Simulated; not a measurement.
ZnPbO₃:
```yaml
crystal:
  lattice:
    - [2.71460, 1.56727, 4.78518]
    - [-2.71460, 1.56727, 4.78518]
    - [0.00000, -3.13455, 4.78518]
  atoms:
    - { symbol: Zn, position: [0.50069, 0.50069, 0.50069] }
    - { symbol: Zn, position: [0.00069, 0.00069, 0.00069] }
    - { symbol: Pb, position: [0.21868, 0.21868, 0.21868] }
    - { symbol: Pb, position: [0.71868, 0.71868, 0.71868] }
    - { symbol: O, position: [0.80332, 0.12630, 0.40172] }
    - { symbol: O, position: [0.40172, 0.80332, 0.12630] }
    - { symbol: O, position: [0.12630, 0.40172, 0.80332] }
    - { symbol: O, position: [0.90172, 0.62630, 0.30332] }
    - { symbol: O, position: [0.62630, 0.30332, 0.90172] }
    - { symbol: O, position: [0.30332, 0.90172, 0.62630] }
```

Relaxed with r²SCAN. Special points in fractions of this cell's reciprocal vectors: Γ (0.000, 0.000, 0.000); T (0.500, 0.500, 0.500); H2 (0.762, 0.238, 0.500); H0 (0.500, -0.238, 0.238); L (0.500, 0.000, 0.000); S0 (0.369, -0.369, 0.000); S2 (0.631, 0.000, 0.369); F (0.500, 0.000, 0.500).

Q: List the band energies nearest the valence-band maximum at these points for the unnamed program at the r²SCAN level (PAW).

A: In eV from the valence-band maximum; about four levels below and three above (degenerate sets whole), none deeper than 8.9 eV; points with the same levels are listed once.

```tsv
k	below	above
Γ	-0.73 -0.73 0.00 0.00	0.23 3.73 6.27
T	-0.37 -0.37 -0.37 -0.37	2.82 2.82 6.86 6.86
H2	-0.74 -0.74 -0.26 -0.26	3.12 3.12 6.78 6.78
L	-0.85 -0.85 -0.31 -0.31	2.81 2.81 6.72 6.72
S0	-0.81 -0.73 -0.31 -0.17	2.93 3.16 6.54
F	-0.82 -0.81 -0.35 -0.07	2.84 3.62 6.43
```

Space group R3c. The workflow started from a Materials Project entry (that database holds measured and hypothetical structures alike); the Crystallography Open Database copy checked does not list it. The structure is the polar LiNbO₃ type, an ordered derivative of corundum (R-3c) with Zn and Pb on separate sites. Its standing as an ambient phase is unchecked. The cell was relaxed with r²SCAN under the symmetry of its start; of distortions, only those at the zone centre were tested. Spin–orbit coupling is left out wherever it is not named.

Potentials: the later of the program's two PAW sets.
